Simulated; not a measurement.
TiNb:
```
TiNb
1.0
    1.59619    -2.28518     0.00000
    1.59619     2.28518     0.00000
    0.00000     0.00000     4.50358
Ti Nb
1 1
Direct
  0.50000   0.50000   0.50000
  0.00000   0.00000   0.00000
```

Relaxed with LDA. Special points in fractions of this cell's reciprocal vectors: Γ (0.000, 0.000, 0.000); Y (-0.500, 0.500, 0.000); C0 (-0.372, 0.628, 0.000); Σ0 (0.372, 0.372, 0.000); Z (0.000, 0.000, 0.500); A0 (0.372, 0.372, 0.500); E0 (-0.372, 0.628, 0.500); T (-0.500, 0.500, 0.500); S (0.000, 0.500, 0.000); R (0.000, 0.500, 0.500).

**Question.** List the band energies nearest the Fermi level at these points for plane-wave PAW LDA.

**Answer.** In eV from the Fermi level; about four levels below and three above (degenerate sets whole), none deeper than 8.9 eV; points with the same levels are listed once.

```csv
k,below,above
Γ,-6.02 -3.42 -1.27,0.64 0.69 0.87
Y,-3.83 -3.31 -2.82 -1.15,1.87 3.16 3.74
C0,-2.58 -2.57 -2.07 -1.30,0.43 2.95 2.97
Z,-4.21 -3.76 -0.79 -0.18,0.19 0.54 2.44
A0,-1.30 -0.84 -0.69 -0.62,3.31 3.41 3.87
T,-3.12 -2.26 -1.60 -0.88,0.93 1.28 1.81
S,-1.72 -1.58 -0.76 -0.42,0.31 2.58 3.22
R,-3.58 -3.30 -1.42 -0.83,1.67 2.54 2.99
```

Space group Cmmm. The workflow started from a Materials Project entry (that database holds measured and hypothetical structures alike); the Crystallography Open Database copy checked does not list it. With Ti and Nb taken as one species the cell is close to, but not exactly, body-centred cubic (Im-3m), so it may be an ordered model of a mixed-site phase. Whether it is the stable phase at ambient conditions was not checked. The cell keeps a stress of up to 0.2 GPa. The cell was relaxed with LDA under the symmetry of its start; its stability against distortions is not shown here. No spin polarisation was allowed. Spin–orbit coupling is left out wherever it is not named.

Potentials: the later of the program's two PAW sets.
